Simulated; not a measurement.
V2CdO6:
```yaml
crystal:
  lattice:
    - [5.03833, 1.78600, 0.00000]
    - [-5.03833, 1.78600, 0.00000]
    - [-1.42571, 0.00000, 6.96052]
  atoms:
    - { symbol: V, position: [0.24172, 0.75828, 0.17682] }
    - { symbol: V, position: [0.75828, 0.24172, 0.82318] }
    - { symbol: Cd, position: [0.00000, 0.00000, 0.50000] }
    - { symbol: O, position: [0.09710, 0.90290, 0.24640] }
    - { symbol: O, position: [0.90290, 0.09710, 0.75360] }
    - { symbol: O, position: [0.24120, 0.75880, 0.89546] }
    - { symbol: O, position: [0.75880, 0.24120, 0.10454] }
    - { symbol: O, position: [0.36841, 0.63159, 0.37180] }
    - { symbol: O, position: [0.63159, 0.36841, 0.62820] }
```

Relaxed with PBEsol. Independent-particle spectrum: no excitons, no local fields, no scissors shift; 0.1 eV broadening; ε₁ of the summed bands alone.

Q: Tabulate the dielectric function from PBEsol in a plane-wave PAW code.

A: 

```
E (eV)  ε₁ xx  ε₂ xx  ε₁ yy  ε₂ yy  ε₁ zz  ε₂ zz
------  -----  -----  -----  -----  -----  -----
0.0      5.62   0.00   5.04   0.00   5.13   0.00
0.3      5.63   0.00   5.05   0.00   5.14   0.00
0.6      5.68   0.00   5.11   0.00   5.18   0.00
0.9      5.76   0.00   5.19   0.00   5.26   0.00
1.2      5.88   0.00   5.33   0.00   5.38   0.00
1.5      6.06   0.00   5.52   0.00   5.55   0.00
1.8      6.30   0.00   5.80   0.00   5.79   0.00
2.1      6.65   0.00   6.22   0.00   6.16   0.00
2.4      7.22   0.00   6.92   0.00   6.76   0.00
2.7      8.34   0.37   8.54   0.15   8.34   0.27
3.0      8.31   2.40  10.22   3.16   8.27   4.41
3.3      7.90   1.67   8.61   7.72   6.18   2.99
3.6     10.33   2.95   4.16   9.24   7.92   4.87
3.9      9.30   4.12   1.22   4.68   4.48   4.55
4.2     10.09   6.74   2.49   3.59   5.16   3.97
4.5      8.97  12.08   3.35   3.13   4.57   3.74
4.8      2.82   8.01   4.61   3.02   6.59   3.24
5.1      3.32   8.04   5.08   5.78   5.58   5.72
5.4      2.67   8.08   1.68   5.62   5.89   6.51
5.7      0.69   7.82   1.90   5.07   3.82   9.29
6.0      1.00   5.92   1.29   4.88   0.54   6.72
6.3      1.14   7.79   0.65   4.17   1.40   5.06
6.6     -1.36   7.64   0.61   3.34   1.36   6.55
6.9     -1.31   5.45   0.76   3.48  -0.47   5.75
7.2     -2.13   4.47   0.46   3.15  -0.36   5.18
7.5     -1.39   3.67   0.75   2.79  -0.53   3.83
7.8     -1.90   3.02   0.98   3.21  -0.96   3.73
8.1     -0.38   2.57  -0.07   3.19  -0.16   3.41
8.4     -1.21   3.21   0.28   2.59  -1.31   3.24
8.7     -1.45   1.78  -0.40   3.84  -0.94   2.82
9.0     -1.20   1.65  -0.46   2.06  -1.56   2.27
9.3     -0.65   1.08  -0.40   1.43  -1.20   1.54
9.6     -0.05   1.09   0.14   1.32  -0.70   1.09
9.9      0.18   1.44   0.48   1.41  -0.23   0.94
10.2     0.18   1.34   0.17   1.59   0.19   1.09
10.5     0.36   1.41   0.47   1.29   0.34   1.09
10.8     0.22   1.56   0.39   1.45   0.40   1.56
11.1     0.34   1.34   0.31   1.22   0.02   1.28
11.4     0.48   1.30   0.57   1.14   0.33   1.06
11.7     0.45   1.47   0.38   1.12   0.26   1.20
12.0     0.32   1.45   0.56   1.01   0.29   0.99
```

Q: From ε at 4.5 eV (xx: 8.97 + 12.08i), find n, k, the normal reflectivity and the absorption coefficient.

A: n = 3.47, k = 1.743, R = 40 %, α = 2kE/ħc = 790000 cm⁻¹.

With all bands, ε∞ without local fields is 5.87 (xx), 5.31 (yy), 5.39 (zz). DFPT, with local fields, gives 4.20 (xx), 5.18 (yy), 4.55 (zz).

Space group C2/m. The workflow started from a Materials Project entry (that database holds measured and hypothetical structures alike); the Crystallography Open Database files this formula in space group No. 12, but the cells were not matched. Whether it is the stable phase at ambient conditions was not checked. The PBEsol relaxation kept the symmetry of its start; its stability against distortions is not shown here. The run is not spin-polarised. No Hubbard U is applied. Spin–orbit coupling is left out wherever it is not named.

Potentials: the later of the program's two PAW sets.
